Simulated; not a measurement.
BaTiO3:
```yaml
crystal:
  lattice:
    - [4.01928, 0.00000, 0.00000]
    - [0.00000, 4.01928, 0.00000]
    - [0.00000, 0.00000, 4.01928]
  atoms:
    - { symbol: Ba, position: [0.50000, 0.50000, 0.50000] }
    - { symbol: Ti, position: [0.00000, 0.00000, 0.00000] }
    - { symbol: O, position: [0.50000, 0.00000, 0.00000] }
    - { symbol: O, position: [0.00000, 0.50000, 0.00000] }
    - { symbol: O, position: [0.00000, 0.00000, 0.50000] }
```

Relaxed with PBE.

### Question
Give charges and volumes of the independent atoms from Bader basins, DFT-PBE with PAW potentials.

### Answer


```tsv
atom	Bader charge (e)	Bader volume (Å³)
Ba1	+1.54	20.6
Ti2	+2.22	7.3
O3	-1.25	12.4
```

Space group Pm-3m (cubic perovskite). This is a known high-temperature phase of the composition, computed here at zero pressure and temperature. The cell was relaxed with PBE under the symmetry of its start. At this level the phase is dynamically unstable (imaginary phonons). No spin polarisation was allowed. Scalar-relativistic: spin–orbit coupling is off unless named, which matters more the heavier the elements.

Potentials: the later of the program's two PAW sets.
